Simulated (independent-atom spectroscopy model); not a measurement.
# CsTi₆Se₈: photoelectron survey

Material: CsTi₆Se₈, density 5.48 g/cm³ (from a DFT-relaxed cell). Peak areas are calculated for a homogeneous solid (computed cross sections, dipole angular factors, TPP-2M paths, tabulated binding energies of the elements, no chemical shifts). The TPP-2M gap parameter is set to 0, which shortens the paths if the solid is an insulator. Listed are full shells bound by more than 14 eV, with kinetic energy above 150 eV and area above 1 % of the strongest (a doublet is listed only if both partners pass the cuts on binding and kinetic energy, and then whole if its stronger partner passes 1 %); Auger lines and the 2s levels of N, O and F are left out, and shallow levels are bands in real solids.

Conditions: photon energy 1486.7 eV, 45° between source and analyser.

Peaks as binding energy (eV) (assignment, relative intensity): 32.6 (Ti 3p, 20.7), 54.6 (Se 3d5/2, 47.5), 55.5 (Se 3d3/2, 32.6), 58.7 (Ti 3s, 10.8), 77.5 (Cs 4d5/2, 13.0), 79.8 (Cs 4d3/2, 9.0), 160.7 (Se 3p3/2, 92.1), 161.3 (Cs 4p3/2, 9.7), 166.5 (Se 3p1/2, 47.8), 172.4 (Cs 4p1/2, 4.8), 229.6 (Se 3s, 39.9), 232.3 (Cs 4s, 3.7), 453.8 (Ti 2p3/2, 100.0), 460.2 (Ti 2p1/2, 51.5), 560.9 (Ti 2s, 54.0), 726.6 (Cs 3d5/2, 63.6), 740.5 (Cs 3d3/2, 43.5), 1003.0 (Cs 3p3/2, 22.0), 1071.0 (Cs 3p1/2, 9.3), 1211.0 (Cs 3s, 4.5).

Question: How do the shares of the listed intensity compare with the atomic fractions?

Answer: Se: 38.2 % of the intensity, 53.3 % of the atoms; Ti: 34.9 % of the intensity, 40.0 % of the atoms; Cs: 26.9 % of the intensity, 6.7 % of the atoms. Subshell cross sections and mean free paths differ from peak to peak.
